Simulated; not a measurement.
SiOs:
```
SiOs
1.0
    4.74284     0.00000     0.00000
    0.00000     4.74284     0.00000
    0.00000     0.00000     4.74284
Si Os
4 4
Direct
  0.16335   0.33665   0.66335
  0.33665   0.66335   0.16335
  0.66335   0.16335   0.33665
  0.83665   0.83665   0.83665
  0.87410   0.62590   0.37410
  0.62590   0.37410   0.87410
  0.37410   0.87410   0.62590
  0.12590   0.12590   0.12590
```

Relaxed with PBEsol.

Problem. Give the optical modes at the zone centre with their infrared activity from DFPT, the unnamed program at the PBEsol level (PAW).

Solution. Transverse frequencies, without the LO–TO term; a row sums one degenerate level.

```csv
ω (cm⁻¹),degeneracy,IR ((D/Å)²/amu),activity,symmetry
120,1,0.00,IR-inactive,A
128,2,0.00,IR-inactive,E
155,3,2.55,IR,T
209,3,0.14,IR,T
302,3,126.83,IR,T
304,2,0.00,IR-inactive,E
332,3,19.51,IR,T
442,1,0.00,IR-inactive,A
474,3,62.46,IR,T
```

Problem. How high does the top mode go among those that the LO–TO term moves?

Solution. 497 cm⁻¹ for q along x.

Space group P2_13. The workflow started from a Materials Project entry (that database holds measured and hypothetical structures alike); the Crystallography Open Database files this formula in space group No. 198, but the cells were not matched. Whether it is the stable phase at ambient conditions was not checked. Symmetry was held in the PBEsol relaxation; its stability against distortions is not shown here. No spin polarisation was allowed. Scalar-relativistic: spin–orbit coupling is off unless named, which matters more the heavier the elements.

Potentials: the later of the program's two PAW sets.
